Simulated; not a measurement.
TiS₂ (CdI2 type), relaxed with LDA (plane waves, PAW): a = b = 3.315 Å, c = 5.447 Å, α = β = 90.00°, γ = 120.00°.

```
Property              Result
--------------------  ------
ΔH_f (eV/atom)         -1.39
B₀ by P(V) fit (GPa)    42.1
```

**Question.** The same phase is relaxed and computed with PBE+D3(BJ) in the same code. What are the cell and these values now?

**Answer.** a = 3.3601 Å, b = 3.3601 Å, c = 5.5212 Å, α = 90.00°, β = 90.00°, γ = 120.00°.

- ΔH_f (eV/atom) = -1.34
- B₀ by P(V) fit (GPa) = 38.5

Weakly bound layers, chains or molecules computed without a dispersion correction, so cells and soft constants are ill determined: TiS2, CdI2 type with LDA. All cells were relaxed under the symmetry of their starts (and spin orders); stability against distortions was not tested throughout. Rows with no word on spin ran without spin polarisation.

Potentials: the earlier of the program's two PAW sets. The files were generated under PBE; for other functionals the program regenerates the frozen cores, and for LDA and PBEsol the local potential too.

The program is a plane-wave DFT code.

Formation energies count from the lowest solids of the elements computed at the same level, not from gases.
